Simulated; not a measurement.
TiSi2:
```yaml
crystal:
  lattice:
    - [4.37903, 0.00000, 0.00000]
    - [-2.18952, 3.79235, 0.00000]
    - [0.00000, 0.00000, 2.55622]
  atoms:
    - { symbol: Ti, position: [0.00000, 0.00000, 0.00000] }
    - { symbol: Si, position: [0.33333, 0.66667, 0.50000] }
    - { symbol: Si, position: [0.66667, 0.33333, 0.50000] }
```

This is the PBE-relaxed structure.

All from plane-wave PAW PBE, unless another level is named. Predict the electronic character.

metallic (no gap).

Next, the formation energy from the elements (no fitted shifts)?

-0.25 eV/atom.

Give the density of states at the Fermi level.

0.69 states/eV per atom (mean over ±0.08 eV).

Space group P6/mmm. The cell is a constructed one: a structure type filled with these elements; neither database checked (COD, Materials Project) lists it. It is not the phase usual at ambient conditions (space group No. 63, 70). The cell was relaxed with PBE under the symmetry of its start; its stability against distortions is not shown here. The run is not spin-polarised. The references are the lowest solids computed at this level, not always the standard phases.

Potentials: the later of the program's two PAW sets.
